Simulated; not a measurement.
Na2Se:
```cif
data_Na2Se
_chemical_formula_sum 'Na2 Se1'
_space_group_name_H-M_alt 'P 1'
_space_group_IT_number 1
_cell_length_a 4.84270
_cell_length_b 4.84270
_cell_length_c 4.84270
_cell_angle_alpha 60.000
_cell_angle_beta 60.000
_cell_angle_gamma 60.000
loop_
_space_group_symop_operation_xyz
  'x, y, z'
loop_
_atom_site_label
_atom_site_type_symbol
_atom_site_fract_x
_atom_site_fract_y
_atom_site_fract_z
_atom_site_occupancy
Na1 Na 0.25000 0.25000 0.25000 1
Na2 Na 0.75000 0.75000 0.75000 1
Se1 Se 0.00000 0.00000 0.00000 1
```

Relaxed with PBE.

Which orbitals make up the states near the band edges in PBE in a plane-wave PAW code?

Top 1 eV of the valence band: Se 4p 94 %. Bottom 1 eV of the conduction band: Na 3s 64 %, Se 4s 19 %, Se 4p 15 %. Projections are on Löwdin-orthogonalised atomic valence shells; empty p or d shells of many metals are not among them.

Tabulate the density of states.

States/eV per cell of 3 atoms, in 0.25 eV bins, energy from the valence-band maximum.

| E (eV) | total | Se 4p | Na 3s | Se 4s |
|---|---|---|---|---|
| -7.85 | 0.00 | 0.00 | 0.00 | 0.00 |
| -7.60 | 0.00 | 0.00 | 0.00 | 0.00 |
| -7.35 | 0.00 | 0.00 | 0.00 | 0.00 |
| -7.10 | 0.00 | 0.00 | 0.00 | 0.00 |
| -6.85 | 0.00 | 0.00 | 0.00 | 0.00 |
| -6.60 | 0.00 | 0.00 | 0.00 | 0.00 |
| -6.35 | 0.00 | 0.00 | 0.00 | 0.00 |
| -6.10 | 0.00 | 0.00 | 0.00 | 0.00 |
| -5.85 | 0.00 | 0.00 | 0.00 | 0.00 |
| -5.60 | 0.00 | 0.00 | 0.00 | 0.00 |
| -5.35 | 0.00 | 0.00 | 0.00 | 0.00 |
| -5.10 | 0.00 | 0.00 | 0.00 | 0.00 |
| -4.85 | 0.00 | 0.00 | 0.00 | 0.00 |
| -4.60 | 0.00 | 0.00 | 0.00 | 0.00 |
| -4.35 | 0.00 | 0.00 | 0.00 | 0.00 |
| -4.10 | 0.00 | 0.00 | 0.00 | 0.00 |
| -3.85 | 0.00 | 0.00 | 0.00 | 0.00 |
| -3.60 | 0.00 | 0.00 | 0.00 | 0.00 |
| -3.35 | 0.00 | 0.00 | 0.00 | 0.00 |
| -3.10 | 0.00 | 0.00 | 0.00 | 0.00 |
| -2.85 | 0.00 | 0.00 | 0.00 | 0.00 |
| -2.60 | 0.00 | 0.00 | 0.00 | 0.00 |
| -2.35 | 0.00 | 0.00 | 0.00 | 0.00 |
| -2.10 | 0.00 | 0.00 | 0.00 | 0.00 |
| -1.85 | 0.00 | 0.00 | 0.00 | 0.00 |
| -1.60 | 1.12 | 0.82 | 0.29 | 0.00 |
| -1.35 | 5.24 | 3.96 | 1.18 | 0.05 |
| -1.10 | 1.28 | 1.00 | 0.24 | 0.03 |
| -0.85 | 2.38 | 2.04 | 0.29 | 0.02 |
| -0.60 | 3.60 | 3.32 | 0.19 | 0.01 |
| -0.35 | 6.36 | 6.14 | 0.08 | 0.01 |
| -0.10 | 4.03 | 3.95 | 0.01 | 0.00 |
| 0.15 | 0.00 | 0.00 | 0.00 | 0.00 |
| 0.40 | 0.00 | 0.00 | 0.00 | 0.00 |
| 0.65 | 0.00 | 0.00 | 0.00 | 0.00 |
| 0.90 | 0.00 | 0.00 | 0.00 | 0.00 |
| 1.15 | 0.00 | 0.00 | 0.00 | 0.00 |
| 1.40 | 0.00 | 0.00 | 0.00 | 0.00 |
| 1.65 | 0.00 | 0.00 | 0.00 | 0.00 |
| 1.90 | 0.00 | 0.00 | 0.00 | 0.00 |
| 2.15 | 0.01 | 0.00 | 0.01 | 0.00 |
| 2.40 | 0.05 | 0.01 | 0.04 | 0.01 |
| 2.65 | 0.09 | 0.01 | 0.06 | 0.02 |
| 2.90 | 0.13 | 0.02 | 0.08 | 0.02 |
| 3.15 | 0.19 | 0.04 | 0.12 | 0.03 |
| 3.40 | 0.26 | 0.05 | 0.16 | 0.04 |
| 3.65 | 0.63 | 0.09 | 0.27 | 0.05 |
| 3.90 | 1.20 | 0.15 | 0.49 | 0.08 |
| 4.15 | 1.56 | 0.16 | 0.71 | 0.10 |
| 4.40 | 1.66 | 0.15 | 0.70 | 0.08 |
| 4.65 | 1.64 | 0.12 | 0.60 | 0.06 |
| 4.90 | 0.57 | 0.05 | 0.21 | 0.02 |
| 5.15 | 0.02 | 0.00 | 0.00 | 0.00 |
| 5.40 | 1.55 | 0.10 | 0.72 | 0.02 |
| 5.65 | 2.55 | 0.16 | 1.47 | 0.03 |
| 5.90 | 2.10 | 0.13 | 1.14 | 0.01 |
| 6.15 | 1.08 | 0.06 | 0.52 | 0.00 |
| 6.40 | 2.12 | 0.12 | 0.98 | 0.01 |
| 6.65 | 3.55 | 0.25 | 1.33 | 0.01 |
| 6.90 | 3.22 | 0.27 | 1.00 | 0.01 |

Space group Fm-3m (anti-fluorite). The workflow started from an entry of the Crystallography Open Database (COD). Whether it is the stable phase at ambient conditions was not checked. The PBE relaxation kept the symmetry of its start; its stability against distortions is not shown here. Spin–orbit coupling is left out wherever it is not named.

Potentials: the later of the program's two PAW sets.
